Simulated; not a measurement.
BaTi2Te2O (P4/mmm), relaxed with r²SCAN (plane waves, PAW): a = b = 4.1155 Å, c = 8.1436 Å, α = β = γ = 90.00°.

- ΔH_f (eV/atom): -1.71

Task: The same phase is relaxed and computed with PBE in the same code. What are the cell and these values now?

Result: a = 4.1262 Å, b = 4.1262 Å, c = 8.1436 Å, α = 90.00°, β = 90.00°, γ = 90.00°.

* **ΔH_f (eV/atom)**: -1.52

Typed or built starts, not in the databases checked: BaTi2Te2O, P4/mmm (Ba on 1a, Ti on 2e, Te on 2h, O on 1b). Began spin-polarised and lost the moments: BaTi2Te2O, P4/mmm (Ba on 1a, Ti on 2e, Te on 2h, O on 1b) with r²SCAN; BaTi2Te2O, P4/mmm (Ba on 1a, Ti on 2e, Te on 2h, O on 1b) with PBE. All cells were relaxed under the symmetry of their starts (and spin orders); stability against distortions was not tested throughout. Spin–orbit coupling is left out wherever it is not named.

Potentials: the earlier of the program's two PAW sets. The files were generated under PBE; for other functionals the program regenerates the frozen cores, and for LDA and PBEsol the local potential too.

The program is a plane-wave DFT code.

Formation energies count from the lowest solids of the elements computed at the same level, not from gases.
